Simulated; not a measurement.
Input:

EuPt2:
```cif
data_Eu2Pt4
_chemical_formula_sum 'Eu2 Pt4'
_space_group_name_H-M_alt 'P 1'
_space_group_IT_number 1
_cell_length_a 5.47538
_cell_length_b 5.47538
_cell_length_c 5.47538
_cell_angle_alpha 60.000
_cell_angle_beta 60.000
_cell_angle_gamma 60.000
loop_
_space_group_symop_operation_xyz
  'x, y, z'
loop_
_atom_site_label
_atom_site_type_symbol
_atom_site_fract_x
_atom_site_fract_y
_atom_site_fract_z
_atom_site_occupancy
Eu1 Eu 0.50000 0.50000 0.50000 1
Eu2 Eu 0.75000 0.75000 0.75000 1
Pt1 Pt 0.12500 0.12500 0.12500 1
Pt2 Pt 0.62500 0.12500 0.12500 1
Pt3 Pt 0.12500 0.12500 0.62500 1
Pt4 Pt 0.12500 0.62500 0.12500 1
```
The run is spin-polarised.

This is the r²SCAN-relaxed structure.

All from r²SCAN (plane waves, PAW), unless another level is named. Estimate the magnetic order.

ferromagnetic.

Space group Fd-3m (cubic Laves (MgCu2 type)). The first step of the workflow began from a Materials Project structure, measured or hypothetical; the Crystallography Open Database files this formula in space group No. 227, but the cells were not matched. Its standing as an ambient phase is unchecked. The cell was relaxed with r²SCAN under the symmetry of its start; whether a distortion lowers the energy is not shown. Magnetic state: ferromagnetic, chosen from 2 collinear starts compared on coarse meshes (ties went to the first, and starts can fall back to one state), not a proven ground state. The 4f shell is in the valence, and the state reached may lie above the lowest one. Other orbital occupations within this spin state were not tried. No Hubbard U is applied. Spin–orbit coupling is left out wherever it is not named.

Potentials: the later of the program's two PAW sets.
